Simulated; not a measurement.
Total density of states per atom from PBEsol in a plane-wave PAW code, in 0.25 eV bins, energy from the Fermi level:

```csv
E (eV),states/eV/atom
-7.85,0.00
-7.60,0.03
-7.35,0.05
-7.10,0.07
-6.85,0.09
-6.60,0.11
-6.35,0.14
-6.10,0.16
-5.85,0.19
-5.60,0.31
-5.35,0.80
-5.10,0.81
-4.85,0.80
-4.60,0.95
-4.35,1.33
-4.10,1.97
-3.85,1.16
-3.60,1.21
-3.35,1.41
-3.10,1.32
-2.85,1.70
-2.60,1.36
-2.35,1.44
-2.10,1.29
-1.85,1.48
-1.60,1.66
-1.35,1.35
-1.10,0.45
-0.85,0.44
-0.60,0.54
-0.35,0.75
-0.10,0.70
0.15,0.61
0.40,0.77
0.65,0.44
0.90,0.55
1.15,0.86
1.40,0.90
1.65,0.78
1.90,0.75
2.15,1.26
2.40,1.27
2.65,1.27
2.90,0.87
3.15,0.75
3.40,0.57
```

Which compound is it?
(A) TaMo, Cmcm (Ta on 4c, Mo on 4c)
(B) Si, Cmcm (Si on 8f, Si on 8f, Si on 8f)
(C) ZrIr, Cmcm (Zr on 4c, Ir on 4c)
(D) AlNi, Cmcm (Al on 4c, Ni on 4c)

C, ZrIr, Cmcm (Zr on 4c, Ir on 4c). Within 0.5 eV of the Fermi level: Zr 4d 56 %, Ir 5d 25 %, Zr 5s 7 %, outside the projected shells 8 %. Projections are on Löwdin-orthogonalised atomic valence shells; empty p or d shells of many metals are not among them.

The start of the workflow was typed in or built on a structure type; the Crystallography Open Database copy checked does not list it. COD files the formula under space group No. 221, so this cell is another polymorph or a model. Whether it is the stable phase at ambient conditions was not checked. The PBEsol relaxation kept the symmetry of its start; whether a distortion lowers the energy is not shown. No spin polarisation was allowed. Scalar-relativistic: spin–orbit coupling is off unless named, which matters more the heavier the elements.

Potentials: the earlier of the program's two PAW sets. The files were generated under PBE; for other functionals the program regenerates the frozen cores, and for LDA and PBEsol the local potential too.
